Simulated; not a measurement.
Relaxed-ion elastic tensor of Si in space group P6_3/mmc (No. 194; Si on 4f) in GPa (Voigt order), plane-wave PAW PBEsol; density 2.33 g/cm³, 20.04 Å³ per atom.

```
 185  54.1  38.8   0.0   0.0   0.0
54.1   185  38.8   0.0   0.0   0.0
38.8  38.8   211   0.0   0.0   0.0
 0.0   0.0   0.0  47.0   0.0   0.0
 0.0   0.0   0.0   0.0  47.0   0.0
 0.0   0.0   0.0   0.0   0.0  65.6
```

**Question.** Is the crystal mechanically stable?

**Answer.** Yes: the smallest eigenvalue of C is 47.0 GPa.

**Question.** Work out the Voigt, Reuss and Hill averages.

**Answer.** K_V = 93.8, K_R = 93.8, K_H = 93.8; G_V = 61.9, G_R = 58.9, G_H = 60.4 GPa.

**Question.** Give Young's modulus, Poisson's ratio, Pugh's ratio and the universal anisotropy index.

**Answer.** E = 9KG/(3K + G) = 149 GPa; ν = 0.23; K/G = 1.55 (brittle by the Pugh limit of 1.75); A_U = 5G_V/G_R + K_V/K_R − 6 = 0.26.

**Question.** Estimate the sound speeds and the Debye temperature.

**Answer.** v_l = √((K + 4G/3)/ρ) = 8660 m/s, v_t = √(G/ρ) = 5100 m/s, mean 5650 m/s; Θ = (h/k)(3n/4πV)^(1/3) v_m = 619 K.

**Question.** Solve the Christoffel equation for the three sound speeds along x, y, z.

**Answer.** Eigenvalues of C_ijkl n_j n_l equal ρv². In km/s, slowest first: x 4.50, 5.31, 8.92; y 4.50, 5.31, 8.92; z 4.50, 4.50, 9.51.

**Question.** How much does each axis shrink under pressure?

**Answer.** Linear compressibilities β_i = Σ_j S_ij (j = 1 to 3): x 3.6, y 3.6, z 3.4 per TPa.

The first step of the workflow began from a Materials Project structure, measured or hypothetical; the Crystallography Open Database copy checked does not list it. It is not the phase usual at ambient conditions (space group No. 227). The cell was relaxed with PBEsol under the symmetry of its start; whether a distortion lowers the energy is not shown.

Potentials: the later of the program's two PAW sets.
